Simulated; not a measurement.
K2S (anti-fluorite, Fm-3m) at seven volumes, PBEsol in a plane-wave PAW code, scaled uniformly. One row is withheld.

| V (Å³/atom) | P (GPa) | gap on the k-mesh (eV) |
|---|---|---|
| 29.938 | 2.34 | 2.59 |
| 30.925 | ? | ? |
| 31.912 | 0.66 | 2.43 |
| 32.899 | 0.01 | 2.35 |
| 33.886 | -0.55 | 2.28 |
| 34.873 | -1.02 | 2.21 |
| 35.860 | -1.42 | 2.15 |

**Question.** Fit the shown pressures and predict the withheld one.

**Answer.** P = (3/2)B₀(x^(7/2) − x^(5/2))[1 + (3/4)(B′ − 4)(x − 1)] with x = (V₀/V)^(2/3). Least squares on the six rows gives V₀ = 32.911 Å³/atom, B₀ = 20.0 GPa, B′ = 4.44. At V = 30.925, x = 1.0424 and P = 1.43 GPa. The run itself gave 1.43 GPa.

**Question.** Do the same for the gap.

**Answer.** A parabola in y = ln(V/V₀) gives E_g = 2.35 + (-2.4)y + (1)y² eV; at y = -0.0622 that is 2.51 eV. The run gave 2.51 eV.

The PBEsol relaxation kept the symmetry of its start.

Potentials: the later of the program's two PAW sets.
